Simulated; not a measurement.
hypothetical InP (CsCl type)

```xyz
2
Lattice="3.3884 0.0000 0.0000 0.0000 3.3884 0.0000 0.0000 0.0000 3.3884" Properties=species:S:1:pos:R:3 pbc="T T T"
In     0.0000     0.0000     0.0000
P      1.6942     1.6942     1.6942
```

The slice is a {100} plane (indices of the conventional cell) through the point (0.000, 0.000, 0.000) (fractional), spanned by u = [100] and v = [010] in vectors of this cell: u (3.39 Å) and v (3.39 Å, at 90° to u). It covers one period; positions are fractions (u, v).

Calculation: PBEsol (plane waves to 420 eV, PAW, scalar-relativistic). k mesh 14×14×14. These are valence fields of a PAW run, semicore shells included where kept as valence: close to a nucleus they are smooth pseudo fields. InP was placed on the CsCl prototype; in this space group it isn't among the measured cells at hand, so it is a hypothetical phase, unless it forms under other conditions; the measured ambient cells at hand have space group No. 216. InP was relaxed with its symmetry unable to fall.

Question: Predict the map of the electrostatic potential energy of an electron, from the cell's mean on the slice.

Answer: 
```
v \ u  0.00  0.09  0.19  0.28  0.38  0.47  0.56  0.66  0.75  0.84  0.94
-----  ----  ----  ----  ----  ----  ----  ----  ----  ----  ----  ----
0.88      x     x     x  <1.0   5.3   7.8   7.3   3.5     x     x     x
0.75      x     x  <1.0   4.4   7.6   8.8   8.5   6.8   2.7     x     x
0.62    3.9   4.7   6.5   8.0   8.9   9.3   9.2   8.7   7.6   5.9   4.3
0.50    7.4   7.7   8.4   9.0   9.3   9.3   9.3   9.2   8.8   8.1   7.5
0.38    3.9   4.7   6.5   8.0   8.9   9.3   9.2   8.7   7.6   5.9   4.3
0.25      x     x  <1.0   4.4   7.6   8.8   8.5   6.8   2.7     x     x
0.12      x     x     x  <1.0   5.3   7.8   7.3   3.5     x     x     x
0.00      x     x     x     x   3.9   7.2   6.6   1.7     x     x     x
```

Values: electrostatic potential energy of an electron, from the cell's mean, in eV. Points within 1 Å of a nucleus are blanked (x), as the pseudised field means little there. Values under 1 eV are set to 1. The zero, the cell's mean, hangs on the PAW cores.
